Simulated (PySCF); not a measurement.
**C2H4OSe (SMILES C1OC[Se]1): properties at several levels of theory**

**Molecular properties.** Dipole moment: 0.14 D (PBE/def2-TZVP, PySCF) [1]. Dipole moment: 0.12 D (PBE0/def2-TZVP, PySCF) [1]. Highest occupied level: -5.19 eV (PBE/def2-TZVP, PySCF) [1]. Highest occupied level: -6.39 eV (PBE0/def2-TZVP, PySCF) [1]. Mean static polarisability: 52.8 bohr³ (PBE/def2-TZVP, PySCF) [1]. Mean static polarisability: 51.6 bohr³ (PBE0/def2-TZVP, PySCF) [1]. Orbital gap: 3.13 eV (PBE/def2-TZVP, PySCF) [1]. Orbital gap: 5.26 eV (PBE0/def2-TZVP, PySCF) [1].

[1] gas phase, geometry PBE-D3(BJ)/def2-SVP.

Each value carries the errors of the level beside it; levels differ from row to row.
